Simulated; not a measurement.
MgCdS$_{2}$:
```xyz
4
Lattice="4.0750 0.0000 0.0000 -2.0375 3.5291 0.0000 0.0000 0.0000 6.5732" Properties=species:S:1:pos:R:3 pbc="T T T"
Cd     0.0000     2.3527     0.0420
S      0.0000     2.3527     2.5656
Mg     2.0375     1.1764     3.2870
S      2.0375     1.1764     5.7400
```

Relaxed with PBEsol.

Q: Give the optical modes at the zone centre with their infrared activity from DFPT, the unnamed program at the PBEsol level (PAW).

A: Transverse frequencies, without the LO–TO term; a row sums one degenerate level.

| ω (cm⁻¹) | degeneracy | IR ((D/Å)²/amu) | activity | symmetry |
|---|---|---|---|---|
| 61 | 2 | 0.03 | IR | E |
| 185 | 1 | 0.99 | IR | A1 |
| 247 | 2 | 8.07 | IR | E |
| 275 | 1 | 4.33 | IR | A1 |
| 324 | 1 | 5.80 | IR | A1 |
| 327 | 2 | 11.46 | IR | E |

Q: How high does the top mode go among those that the LO–TO term moves?

A: 375 cm⁻¹ for q along x, 375 cm⁻¹ for q along y, 379 cm⁻¹ for q along z.

Space group P3m1. The start of the workflow was typed in or built on a structure type; neither database checked (COD, Materials Project) lists it. Whether it is the stable phase at ambient conditions was not checked. The cell was relaxed with PBEsol under the symmetry of its start; its stability against distortions is not shown here. The volume moved by 22 % from the start of the relaxation.

Potentials: the earlier of the program's two PAW sets. The files were generated under PBE; for other functionals the program regenerates the frozen cores, and for LDA and PBEsol the local potential too.
